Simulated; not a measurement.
Ag₂S:
```
CELL_PARAMETERS angstrom
      3.46740     2.32578     0.00000
     -3.46740     2.32578     0.00000
     -0.00114     0.00000     7.21411
ATOMIC_POSITIONS crystal
  Ag 0.99861 0.00139 0.49944
  Ag 0.60488 0.39512 0.74954
  Ag 0.39210 0.60790 0.24956
  Ag 0.99837 0.00163 0.99944
  S  0.77189 0.22811 0.24949
  S  0.22510 0.77490 0.74955
```

Relaxed with PBEsol.

Problem. Give charges and volumes of the independent atoms from Bader basins, with the unnamed program at the PBEsol level (PAW).

Solution. 

| atom | Bader charge (e) | Bader volume (Å³) |
|---|---|---|
| Ag1 | +0.28 | 19.6 |
| Ag2 | +0.30 | 19.1 |
| S5 | -0.58 | 19.4 |

Space group Cmcm within a small tolerance (strictly Cm). The first step of the workflow began from a Materials Project structure, measured or hypothetical; the Crystallography Open Database copy checked does not list it. COD files the formula under space group No. 4, 14, so this cell is another polymorph or a model. Its standing as an ambient phase is unchecked. The PBEsol relaxation kept the symmetry of its start; whether a distortion lowers the energy is not shown. No spin polarisation was allowed.

Potentials: the later of the program's two PAW sets.
